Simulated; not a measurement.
When phonons scatter at every half wavelength, the thermal conductivity falls to a floor that sound speeds and atom density alone fix.

sapphire serves as the reference. High-temperature limit of the Cahill–Pohl model. A layer 5 nm thick carries 3 GW/m².

Computed with a plane-wave PAW program. v_l, v_t, Young's modulus: r²SCAN, elastic tensor, Hill average; volume per atom: r²SCAN, relaxed cell; gap: r²SCAN.

Model phases, started by placing the elements on a structure type or from a typed cell, with no claim that they are known: 4H-CdS. Runs started from generated or typed cells of the structure named: ZnSe; MgS. No claim is made that these are known or stable phases: Zn2SeS (R3m, hR4). Over 15 meV/atom above the lowest phase of their formula at hand: MgS (31 meV/atom, r²SCAN). Spin–orbit coupling is left out unless named; in separate runs it moves the gap by ZnSe −0.12 eV (r²SCAN), Zn2SeS (R3m, hR4) −0.11 eV (PBEsol); it moves the gap of 4H-CdS by under 0.05 eV.

```tsv
crystal	v_l (km/s)	v_t (km/s)	V (Å³/atom)	Young's modulus (GPa)	E_g (eV)
ZnSe (zinc blende)	4.47	2.39	22.73	78.3	1.87
sapphire (α-Al2O3), reference	10.93	6.43	8.50	408	7.14
4H-CdS	4.19	1.90	25.39	46.7	1.59
α-quartz SiO2	6.07	4.09	12.62	95.7	6.60
MgS (zinc blende)	6.54	3.21	22.69	56.9	4.14
Zn2SeS (R3m, hR4)	4.91	2.62	21.12	85.0	2.04
```

The figures follow from the printed values by these rules: κ_min = k_B n^(2/3)(v_l + 2v_t)/2.48 = 0.5567 (v_l + 2v_t)/V^(2/3); drop = flux × thickness/κ_min; relative value = κ_min/κ_min,ref.

### Question
Work out κ_min, temperature drop and relative κ_min for α-quartz SiO2.

### Answer

- κ_min = 0.5567 × (6.07 + 2 × 4.09)/12.62^(2/3) = 1.464 W/(m·K)
- temperature drop: 3 GW/m² × 5 nm/1.464 = 10 K
- relative κ_min: 1.464/3.180 = 0.46

### Question
Which order results for relative κ_min (lowest first)?

### Answer
The same steps for every row:

```tsv
crystal	κ_min (W/(m·K))	temperature drop (K)	κ_min (relative)
ZnSe (zinc blende)	0.642	23	0.20
sapphire (α-Al2O3), reference	3.180	4.7	1.00
4H-CdS	0.515	29	0.16
α-quartz SiO2	1.464	10	0.46
MgS (zinc blende)	0.900	17	0.28
Zn2SeS (R3m, hR4)	0.740	20	0.23
```

Ranking by relative κ_min, lowest first: 4H-CdS (0.16 ± 0.0036), ZnSe (0.20 ± 0.0045), Zn2SeS (R3m, hR4) (0.23 ± 0.0052), MgS (0.28 ± 0.0063), α-quartz SiO2 (0.46 ± 0.010), sapphire (1.00 ± 0.022). The ± follows from allowances picked for this note (v_l 3 %, v_t 3 %, volume per atom 1 %), carried to first order and added in quadrature, each row's own inputs moving alone; ≈ joins neighbours closer than their two ± added in quadrature. All 5 others lie clearly below the reference, which makes them better as a thermal barrier and worse for carrying heat away.

### Question
How does κ_min vary with Young's modulus across these crystals?

### Answer
κ_min rises with Young's modulus in these rows (rank correlation 0.83 over 6 rows). The usual reason: stiff bonds mean fast sound.

κ_min estimates the floor for disordered forms near or above the Debye temperature; it is no prediction for the crystal, which as a rule conducts more, and far more where bonds are stiff. Only crystals with gaps over 1.2 eV at this level were drawn, so that electrons carry little heat when undoped. Where several phases of a formula are at hand, those over 0.1 eV/atom above the lowest were not drawn (by r²SCAN where it compared them, else by the largest value; a layered or molecular lowest phase counts only with a dispersion term); other phases could lie lower still. Crystals of Pb, Bi, Tl or Hg, those whose gap spin–orbit coupling moves by over 0.3 eV, and those of Te, I or Sb with no such test at hand were not drawn. The rows are a sample and no shortlist: familiar crystals first, some related and some not, whatever their agreement with measurement; tables with many equal figures were not kept. Limits of the draw: no hydrogen; for moduli and speeds, an anisotropy index under 2.5, no layered crystals; no unfamiliar magnets, and cubic perovskites only if shown or known to be stable. As a rule kept out of such tables: 4f compounds, open-shell compounds run without a Hubbard term, cells found unstable in the tests at hand, cells close to a higher symmetry, and runs set to a pressure or over 12 % in volume from the crystal's fullest run.
